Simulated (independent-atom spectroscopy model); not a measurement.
# Ion backscattering of CrRe₅B₂

Material: CrRe₅B₂, density 17.038 g/cm³ (from a DFT-relaxed cell). Simulated ion backscattering from a thin film (Rutherford cross sections with L'Ecuyer screening, mean atomic weights, no energy loss or resonances); ideal resolution, and atoms about as light as the ion give no peak.

Conditions: 1 MeV ⁴He ions, scattering angle 120°.

| energy (keV) | assignment | relative intensity | kinematic factor | cross section (b/sr) |
| --- | --- | --- | --- | --- |
| 309 | B | 0.15 | 0.3093 | 0.194 |
| 793 | Cr | 2.1 | 0.7934 | 5.23 |
| 938 | Re | 100.0 | 0.9375 | 50.2 |
